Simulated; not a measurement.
**Is this Zn₃SnO stable against decomposition?**

All numbers below come from DFT PBE, scalar-relativistic, plane waves, PAW. Settings: cutoff 420 eV, Γ-centred meshes spaced at most about 0.3 Å⁻¹, and about 0.25 Å⁻¹ or finer for metals (2π included), Gaussian smearing. No spin polarisation.

Energies over the elements count from the elements' standard structures at the same level (O₂ as a molecule), with no fitted energy shifts. The references include grey tin.

Temperature and zero-point effects are left out.

The competitors are the elements and 12 reference phases of this chemical system (from databases or known types, among them Sn2O, Sn3O, Sn3O4, SnO, SnO2, Zn2Sn, Zn3Sn, Zn5O12), relaxed at the same level; other known phases may be missing.

The candidate was reached from: random cell.

```cif
data_structure
_symmetry_space_group_name_H-M 'P6/mmm'
_symmetry_Int_Tables_number 191
_cell_length_a 5.4892
_cell_length_b 5.4892
_cell_length_c 4.1823
_cell_angle_alpha 90.000
_cell_angle_beta 90.000
_cell_angle_gamma 120.000
_cell_volume 109.13
loop_
_atom_site_label
_atom_site_type_symbol
_atom_site_symmetry_multiplicity
_atom_site_Wyckoff_symbol
_atom_site_fract_x
_atom_site_fract_y
_atom_site_fract_z
_atom_site_occupancy
Zn1 Zn 3 g 0.50000 0.00000 0.50000 1
Sn1 Sn 1 b 0.00000 0.00000 0.50000 1
O1 O 1 a 0.00000 0.00000 0.00000 1
```

**Question.** Where does it stand against these competitors?

**Answer.** Not stable. Its formation energy is 0.012 eV/atom. The lowest competing mixture at this composition is this:

```csv
phase,space group,source,share of atoms,ΔE_f (eV/atom)
Zn,-,element,0.4000,-0.0039
Sn,-,element,0.2000,0.000
ZnO,P6_3mc (No. 186),Materials Project,0.4000,-1.424
```

The lowest database cell of Zn (-0.0039) lies slightly below the reference, hence the non-zero entry.

The mixture lies at -0.571 eV/atom, and the candidate lies 0.58 eV/atom above it. The candidate matches no cell in the subsets of the Crystallography Open Database and the Materials Project at hand. A phase this far over the hull is unlikely to be made.
